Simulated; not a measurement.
## Data sheet: BP (DFT)

BP:
```cif
data_B4P4
_chemical_formula_sum 'P4 B4'
_space_group_name_H-M_alt 'Fm-3m'
_space_group_IT_number 225
_space_group_name_Hall '-F 4 2 3'
_cell_length_a 4.28859
_cell_length_b 4.28859
_cell_length_c 4.28859
_cell_angle_alpha 90.000
_cell_angle_beta 90.000
_cell_angle_gamma 90.000
loop_
_atom_site_label
_atom_site_type_symbol
_atom_site_symmetry_multiplicity
_atom_site_Wyckoff_symbol
_atom_site_fract_x
_atom_site_fract_y
_atom_site_fract_z
_atom_site_occupancy
P1 P 4 a 0.00000 0.00000 0.00000 1
B1 B 4 b 0.50000 0.50000 0.50000 1
```
(The calculation used a cell of 2 atoms; values per cell refer to that cell.)

Space group Fm-3m (No. 225), rock salt; conventional cell a = 4.289 Å, b = 4.289 Å, c = 4.289 Å, α = 90.00°, β = 90.00°, γ = 90.00°.

Method: plane-wave PAW PBEsol. Structure relaxed to zero pressure with the same functional. Other levels are named where they apply.

### Cell and energy

```yaml
volume_per_atom: 9.86 Å³
density: 3.52 g/cm³
Formation energy from the elements (no fitted shifts): 0.54 eV/atom
```

### Electronic structure

```yaml
electronic_character: metallic (no gap)
Density of states at the Fermi level: 0.35 states/eV per atom (mean over ±0.08 eV)
```

### Mechanics

```yaml
Bulk modulus (Birch–Murnaghan fit): 174 GPa
Pressure derivative B′: 3.9
Elastic constants (relaxed ions, GPa): C11 = 240, C12 = 137, C44 = 61.2
mechanical_stability: stable (all eigenvalues of C positive)
hill_bulk_and_shear_moduli: 171 and 57.1 GPa
Young's modulus: 154 GPa
Poisson's ratio: 0.35
debye_temperature_from_the_elastic_constants: 629 K
```

### Phonons

```yaml
highest_zone_centre_frequency: 53 cm^-1
zone_centre_stability: no imaginary mode at Γ
```

The start of the workflow was typed in or built on a structure type; neither database checked (COD, Materials Project) lists it. It is not the phase usual at ambient conditions (space group No. 216). The PBEsol relaxation kept the symmetry of its start. Its formation energy is positive at this level, so the cell may be metastable or incomplete. As this level gives no gap, shear constants depend on the k-mesh and smearing (Fermi–Dirac, 0.1 eV here). As this level gives no gap, phonon frequencies hold no LO–TO term and depend on the k-mesh and smearing (Fermi–Dirac, 0.1 eV here). The references are the lowest solids computed at this level, not always the standard phases.

Potentials: the earlier of the program's two PAW sets. The files were generated under PBE; for other functionals the program regenerates the frozen cores, and for LDA and PBEsol the local potential too.
